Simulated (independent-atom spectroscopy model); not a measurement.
Simulated: specular X-ray reflectivity by Parratt recursion with Névot-Croce roughness and Henke factors; no beam divergence or background; θ is the grazing angle of incidence, not 2θ. Photon energy 8047.8 eV (λ = 1.5406 Å).

Q: A film of Zr lies on Si (density 2.33 g/cm³, roughness 0.66 nm). What thickness, density and surface roughness give this curve?

| θ (°) | log₁₀ R |
| --- | --- |
| 0.07 | -0.01 |
| 0.09 | -0.01 |
| 0.11 | -0.02 |
| 0.13 | -0.02 |
| 0.15 | -0.02 |
| 0.17 | -0.03 |
| 0.19 | -0.03 |
| 0.21 | -0.04 |
| 0.23 | -0.04 |
| 0.25 | -0.05 |
| 0.27 | -0.06 |
| 0.29 | -0.08 |
| 0.31 | -0.10 |
| 0.33 | -0.16 |
| 0.35 | -0.43 |
| 0.37 | -0.59 |
| 0.39 | -1.04 |
| 0.41 | -1.01 |
| 0.43 | -1.05 |
| 0.45 | -1.62 |
| 0.47 | -1.42 |
| 0.49 | -1.32 |
| 0.51 | -1.72 |
| 0.53 | -2.04 |
| 0.55 | -1.65 |
| 0.57 | -1.68 |
| 0.59 | -2.13 |
| 0.61 | -2.33 |
| 0.63 | -1.95 |
| 0.65 | -1.94 |
| 0.67 | -2.32 |
| 0.69 | -2.68 |
| 0.71 | -2.27 |
| 0.73 | -2.16 |
| 0.75 | -2.40 |
| 0.77 | -2.90 |
| 0.79 | -2.65 |
| 0.81 | -2.39 |
| 0.83 | -2.48 |
| 0.85 | -2.89 |

A: The curve was made with thickness 44.6 nm, density 6.4 g/cm³ and roughness 0.2 nm. In a fit the fringe spacing fixes the thickness, the fringe contrast, and the critical angle where the film's is the higher one, the density, and the decay at high angle the roughness.
